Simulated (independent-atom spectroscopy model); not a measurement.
Simulated: specular X-ray reflectivity by Parratt recursion with Névot-Croce roughness and Henke factors; no beam divergence or background; θ is the grazing angle of incidence, not 2θ. Photon energy 8047.8 eV (λ = 1.5406 Å).

Q: A film of MgO lies on GaN (density 6.15 g/cm³, roughness 0.88 nm). What thickness, density and surface roughness give this curve?

```csv
θ (°),log₁₀ R
0.08,0.00
0.11,0.00
0.14,-0.01
0.17,-0.01
0.2,-0.01
0.23,-0.02
0.26,-0.05
0.29,-0.24
0.32,-0.11
0.35,-1.20
0.38,-1.03
0.41,-1.27
0.44,-2.24
0.47,-2.50
0.5,-1.89
0.53,-1.98
0.56,-2.61
0.59,-3.96
0.62,-2.63
0.65,-2.49
0.68,-2.79
0.71,-3.84
0.74,-3.62
0.77,-3.05
0.8,-3.07
0.83,-3.50
0.86,-5.15
0.89,-3.87
0.92,-3.51
0.95,-3.61
0.98,-4.17
1.01,-5.69
1.04,-4.22
1.07,-3.98
1.1,-4.15
1.13,-4.82
1.16,-5.72
1.19,-4.63
1.22,-4.45
1.25,-4.67
1.28,-5.46
1.31,-5.94
1.34,-5.06
1.37,-4.94
1.4,-5.20
1.43,-6.11
1.46,-6.25
1.49,-5.51
1.52,-5.44
1.55,-5.74
```

A: The curve was made with thickness 29.5 nm, density 3.16 g/cm³ and roughness 0.93 nm. In a fit the fringe spacing fixes the thickness, the fringe contrast the density (the film is lighter than the substrate, whose critical angle can dominate), and the decay at high angle the roughness. Three successive clear minima on this grid, from 1.16° to 1.46°, give λ/(2Δsin θ) ≈ 29 nm without a refraction correction.
